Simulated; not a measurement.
A starting guess for AlGa3N4:

```xyz
8
Lattice="3.1697 0.0000 0.0000 -1.5849 2.7451 0.0000 0.0000 0.0000 10.2689" Properties=species:S:1:pos:R:3 pbc="T T T"
Ga     1.5849     0.9150     0.0000
N      1.5849     0.9150     1.9762
Ga     0.0000     0.0000     2.6003
N      0.0000     0.0000     4.5766
Ga     1.5849     0.9150     5.2007
N      1.5849     0.9150     7.1769
Al     0.0000     0.0000     7.8010
N      0.0000     0.0000     9.6766
```

Q: What pressure and largest force component does r²SCAN in a plane-wave PAW code find here?

A: -0.4 GPa and 1.23 eV/Å.

Q: Cell and atoms are relaxed under the start's symmetry. What changes?

A: The volume shrinks by 0.3 % and the energy changes by -7 meV/atom; space group P3m1. Structure at the end of this first relaxation, on a coarse k-mesh:
```xyz
8
Lattice="3.1633 0.0000 0.0000 -1.5817 2.7395 0.0000 0.0000 0.0000 10.2779" Properties=species:S:1:pos:R:3 pbc="T T T"
Ga     1.5817     0.9132     0.0285
N      1.5817     0.9132     1.9828
Ga     0.0000     0.0000     2.6254
N      0.0000     0.0000     4.5806
Ga     1.5817     0.9132     5.2271
N      1.5817     0.9132     7.1873
Al     0.0000     0.0000     7.7596
N      0.0000     0.0000     9.6512
```

The start of the workflow was typed in or built on a structure type; neither database checked (COD, Materials Project) lists it. Whether it is the stable phase at ambient conditions was not checked. The cell was relaxed with r²SCAN under the symmetry of its start; its stability against distortions is not shown here.

Potentials: the earlier of the program's two PAW sets. The files were generated under PBE; for other functionals the program regenerates the frozen cores, and for LDA and PBEsol the local potential too.
